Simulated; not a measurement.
LiNbO3:
```
LiNbO3
1.0
    2.59111     1.49598     4.54949
   -2.59111     1.49598     4.54949
    0.00000    -2.99196     4.54949
Li Nb O
2 2 6
Direct
  0.75000   0.75000   0.75000
  0.25000   0.25000   0.25000
  0.00000   0.00000   0.00000
  0.50000   0.50000   0.50000
  0.62962   0.87038   0.25000
  0.37038   0.12962   0.75000
  0.25000   0.62962   0.87038
  0.75000   0.37038   0.12962
  0.87038   0.25000   0.62962
  0.12962   0.75000   0.37038
```

x, y and z are the axes in which the lattice vectors are written.

Give the high-frequency dielectric tensor and the Born effective charge tensors of the independent atoms from DFPT, PBEsol (plane waves, PAW).


ε∞:
```
6.14  0.00  0.00
0.00  6.14  0.00
0.00  0.00  6.85
```
Z* of atom 1 (Li), rows: field, columns: displacement, in e:
```
1.15  0.00  0.00
0.00  1.15  0.00
0.00  0.00  1.10
```
Z* of atom 3 (Nb), rows: field, columns: displacement, in e:
```
 8.33  -2.06   0.00
 2.06   8.33   0.00
 0.00   0.00   9.20
```
Z* of atom 5 (O), rows: field, columns: displacement, in e:
```
-1.78   0.00   0.00
 0.00  -4.54  -2.37
 0.00  -2.49  -3.44
```

Space group R-3c. The workflow started from a Materials Project entry (that database holds measured and hypothetical structures alike); the Crystallography Open Database files this formula in space group No. 167, but the cells were not matched. It is not the phase usual at ambient conditions (space group No. 161). The PBEsol relaxation kept the symmetry of its start; its stability against distortions is not shown here. No spin polarisation was allowed. Spin–orbit coupling is left out wherever it is not named.

Potentials: the later of the program's two PAW sets.
